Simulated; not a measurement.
AgI (rock salt, Fm-3m), LDA in a plane-wave PAW code. The conduction-band minimum lies at X, with 3 equivalent valleys. Second derivatives d²E/dk² of the lowest band at one valley (eV·Å²), along Cartesian directions:

```
direction  d²E/dk²
---------  -------
[100]        16.96
[010]        38.03
[001]        38.03
[110]        27.49
[101]        27.49
[011]        38.00
```

**Question.** Find the principal effective masses, the density-of-states mass and the conductivity mass.

**Answer.** Off-diagonal terms follow from H_xy = H[110] − (H_xx + H_yy)/2, and m*/mₑ = 7.620 eV·Å² over each eigenvalue: 0.20, 0.20, 0.45. One valley's DOS mass (m₁m₂m₃)^(1/3) = 0.26, conductivity mass 3/(Σ 1/mᵢ) = 0.25 mₑ.

**Question.** What effective density of states Nc follows at 300 K for parabolic valleys?

**Answer.** Nc = 2.509e19 × 3 × (0.26)^(3/2) ≈ 1.0e19 cm⁻³.

**Question.** With the computed static dielectric constant 16.9 (mean of the diagonal), estimate a hydrogenic donor's binding energy and radius.

**Answer.** E = 13.606 eV × 0.25/16.9² ≈ 12 meV; a = 0.529 Å × ε/m* ≈ 36 Å. Semilocal masses tend to be too small when the gap is underestimated.

**Question.** With ε∞ = 8.75 and ω_LO = 103 cm⁻¹, what Fröhlich coupling constant follows?

**Answer.** α = (1/ε∞ − 1/ε0) √(m* × 13.606 eV/ħω_LO) = 0.90.

This is a known high-pressure phase of the composition, computed here at zero pressure and temperature. The LDA relaxation kept the symmetry of its start; phonons show weakly imaginary modes. The run is not spin-polarised. Spin–orbit coupling is left out wherever it is not named.

Potentials: the earlier of the program's two PAW sets. The files were generated under PBE; for other functionals the program regenerates the frozen cores, and for LDA and PBEsol the local potential too.
